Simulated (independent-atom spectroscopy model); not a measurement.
# Angle-resolved photoemission from 1.1 nm CeO₂ on Si

Calculated: angle-resolved photoelectron peak ratio of a uniform film on a substrate, with effective attenuation lengths from TPP-2M inelastic mean free paths (nominal band gaps) corrected for elastic scattering by the single-scattering albedo, Dirac-Hartree-Slater cross sections, magic-angle geometry in the dipole approximation. Angles are from the surface normal. Film CeO₂ (6.49 g/cm³) on Si (2.33 g/cm³), photon energy 1486.7 eV, peaks Ce 3d5/2 (film) and Si 2s (substrate).

Attenuation lengths: 0.997 nm for the film peak in the film, 1.90 nm for the substrate peak in the film and 2.75 nm in the substrate.

The ratio is R = R∞·[1 − exp(−d/(L_f cos θ))]/exp(−d/(L_s cos θ)), with L_f and L_s the first two lengths and R∞ = 5.132 the ratio of the bulk signals, which holds the third.

| emission angle (°) | film/substrate ratio |
| --- | --- |
| 0 | 6.12 |
| 10 | 6.23 |
| 20 | 6.57 |
| 30 | 7.22 |
| 40 | 8.35 |
| 45 | 9.21 |
| 50 | 10.4 |
| 55 | 12.0 |
